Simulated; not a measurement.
An input:

Input:
```yaml
crystal:
  lattice:
    - [4.0366919779, 0.0, 0.0]
    - [-2.018345989, 3.4958778001, 0.0]
    - [0.0, 0.0, 7.3269647651]
  atoms:
    - { symbol: Bi, position: [0.6666666667, 0.3333333333, 0.7983648034] }
    - { symbol: Bi, position: [0.3333333333, 0.6666666667, 0.2016351966] }
    - { symbol: Te, position: [0.0, 0.0, 0.5] }
    - { symbol: O, position: [0.6666666667, 0.3333333333, 0.1143485846] }
    - { symbol: O, position: [0.3333333333, 0.6666666667, 0.8856514154] }
kpoints:
  mp_grid: { grid: [8, 8, 4] }
basis: { xc_grid: 2 }
hamiltonian:
  xc: pbesol
  pseudopotentials: { paw: { folder: ./paw }, kind: paw }
scf:
  occupations: { method: gaussian, width: 0.01 }
relax:
  f_tol: 0.002
  max_steps: 60
  cell: { stress_tol: 0.008 }
output: { eigenvalues: true }
```

How many symmetry operations and irreducible k-points will the run report?

12 operations, 35 of 256 k-points.

With a cutoff of 420 eV, how many plane waves at Γ?

2017.

It took about 40 core-seconds (a rough figure) on shared server cores.

Space group P-3m1. The start of the workflow was typed in or built on a structure type; neither database checked (COD, Materials Project) lists it. Its standing as an ambient phase is unchecked. The cell was relaxed with PBEsol under the symmetry of its start; its stability against distortions is not shown here. Scalar-relativistic: spin–orbit coupling is off unless named, which matters more the heavier the elements.

Potentials: the earlier of the program's two PAW sets. The files were generated under PBE; for other functionals the program regenerates the frozen cores, and for LDA and PBEsol the local potential too.

The program is a plane-wave DFT code.
